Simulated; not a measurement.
TaP:
```cif
data_P4Ta4
_chemical_formula_sum 'Ta4 P4'
_space_group_name_H-M_alt 'I41md'
_space_group_IT_number 109
_space_group_name_Hall 'I 4bw -2'
_cell_length_a 3.31012
_cell_length_b 3.31012
_cell_length_c 11.27663
_cell_angle_alpha 90.000
_cell_angle_beta 90.000
_cell_angle_gamma 90.000
loop_
_atom_site_label
_atom_site_type_symbol
_atom_site_symmetry_multiplicity
_atom_site_Wyckoff_symbol
_atom_site_fract_x
_atom_site_fract_y
_atom_site_fract_z
_atom_site_occupancy
Ta1 Ta 4 a 0.00000 0.00000 0.99937 1
P1 P 4 a 0.00000 0.00000 0.41663 1
```
(The calculation used a cell of 4 atoms; values per cell refer to that cell.)

Relaxed with PBEsol.

Question: Decompose the optical modes at the zone centre into irreducible representations, and say which are infrared and Raman allowed.

Answer: Point group 4mm: Γ_opt = A1 + 2B1 + 3E. Infrared: A1, E. Raman: A1, B1, E.

Question: Assign frequencies (DFPT, the unnamed program at the PBEsol level (PAW)).

Answer: E 145, B1 188, E 334, A1 371, E 381, B1 410 cm⁻¹.

Subscripts of B labels follow the axes of the standard setting.

Space group I4_1md. The first step of the workflow began from a Materials Project structure, measured or hypothetical; the Crystallography Open Database copy checked does not list it. COD files the formula under space group No. 141. Whether it is the stable phase at ambient conditions was not checked. The cell was relaxed with PBEsol under the symmetry of its start; whether a distortion lowers the energy is not shown. The run is not spin-polarised. A small band overlap can be real or an error of a semilocal functional. As this level gives no gap, phonon frequencies hold no LO–TO term and depend on the k-mesh and smearing (Fermi–Dirac, 0.1 eV here). Scalar-relativistic: spin–orbit coupling is off unless named, which matters more the heavier the elements.

Potentials: the earlier of the program's two PAW sets. The files were generated under PBE; for other functionals the program regenerates the frozen cores, and for LDA and PBEsol the local potential too.
